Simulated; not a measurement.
B:
```
B
1.0
    1.60644     0.00000     0.00000
    0.00000     2.86239     0.00000
    0.00000     0.00000    28.00000
B
2
Direct
  0.00000   0.00000   0.48382
  0.50000   0.50000   0.51618
```
Free-standing layer in the xy plane with vacuum along z and no interaction between images.

Relaxed with r²SCAN+D4.

### Question
Decompose the optical modes at Γ and say which are infrared and Raman allowed.

### Answer
Point group mmm: Ag + B2g + B3g. Infrared: none. Raman: Ag, B2g, B3g.

### Question
Assign frequencies (DFPT, DFT-r²SCAN+D4 with PAW potentials).

### Answer
Ag 486, B3g 603, B2g 709 cm⁻¹.

Space group Pmmn (striped borophene-type). The layer was typed in or built on a layer type; whether it exists free-standing was not checked. The r²SCAN+D4 relaxation kept the symmetry of its start; whether a distortion lowers the energy is not shown. As this level gives no gap, phonon frequencies hold no LO–TO term and depend on the k-mesh and smearing (Fermi–Dirac, 0.1 eV here).

Potentials: the later of the program's two PAW sets.
